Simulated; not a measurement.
The slice is one period of a {100} plane through atoms; its size isn't given.

Level of theory: r2SCAN (plane waves to 500 eV, PAW, scalar-relativistic). Inside the PAW spheres the values are not all-electron values, and peaks at nuclei hang on which shells count as valence.

```
|@@@@%%##++====----::::::::::::::----====++##%%@@|
|%%%%##**++====----::::::::::::::----====++**##%%|
|####**++====------::::::::::::::------====++**##|
|++++++======----::::::......::::::----======++++|
|==========----::::::..........::::::----========|
|======------::::::..............::::::------====|
|----------::::::........  ........::::::--------|
|--------::::::......          ......::::::------|
|--::::::::::......              ......::::::::::|
|::::::::::......                  ......::::::::|
|::::::::........                  ........::::::|
|::::::::......                      ......::::::|
|::::::::........                  ........::::::|
|::::::::::......                  ......::::::::|
|--::::::::::......              ......::::::::::|
|--------::::::......          ......::::::------|
|----------::::::........  ........::::::--------|
|======------::::::..............::::::------====|
|==========----::::::..........::::::----========|
|++++++======----::::::......::::::----======++++|
|####**++====------::::::::::::::------====++**##|
|%%%%##**++====----::::::::::::::----====++**##%%|
|@@@@%%##++====----::::::::::::::----====++##%%@@|
|@@@@%%##++====------::::::::::------====++##%%@@|
```
Scale: ten equal steps from -1.79 (start of ' ') to 1.66 (end of '@'), in the order ' .:-=+*#%@'. Values: log₁₀ of the valence density in e/Å³. The map has 24 points along u (two characters each, u = 0 at the left) and 24 along v (v = 0 in the bottom row). The scale is logarithmic, as a density can span decades between atoms and voids.

```
|xxxxxx44778899999988663333336688999999887744xxxx|
|xxxxxx55778899999977553322335577999999887755xxxx|
|334455778899999988774433223344778899999988775544|
|777777888899998877663322112233667788999988887777|
|888888999999888866442211111122446688889999998888|
|999999999988886655332211001122335566888899999999|
|999999998888665533221100000011223355668888999999|
|999999887766553322110000000000112233556677889999|
|888877776644332211000000000000001122334466777788|
|666655443322221100000000000000000011222233445566|
|443333332211110000000000000000000000111122333333|
|333322221111000000000000000000000000001111222233|
|443333332211110000000000000000000000111122333333|
|666655443322221100000000000000000011222233445566|
|888877776644332211000000000000001122334466777788|
|999999887766553322110000000000112233556677889999|
|999999998888665533221100000011223355668888999999|
|999999999988886655332211001122335566888899999999|
|888888999999888866442211111122446688889999998888|
|777777888899998877663322112233667788999988887777|
|334455778899999988774433223344778899999988775544|
|xxxxxx55778899999977553322335577999999887755xxxx|
|xxxxxx44778899999988663333336688999999887744xxxx|
|xxxxxx33778899999988664433446688999999887733xxxx|
```
Scale: ten equal steps from 0.01 (start of '0') to 0.75 (end of '9'), in the order '0123456789'. Values: electron localisation function (ELF). The map has 24 points along u (two characters each, u = 0 at the left) and 24 along v (v = 0 in the bottom row). Points within 0.5 Å of a nucleus are blanked (x), as the pseudised field means little there.

Q: Which relaxed crystal do these maps come from?
A) CdTe (zinc blende)
B) GaSb (zinc blende)
C) AlAs (zinc blende)

A: C, AlAs (zinc blende). Atoms on the slice: As at (0.00, 0.00)

All were relaxed with their symmetry unable to fall. Spin-orbit coupling is left out. The PAW data are the program's earlier set.
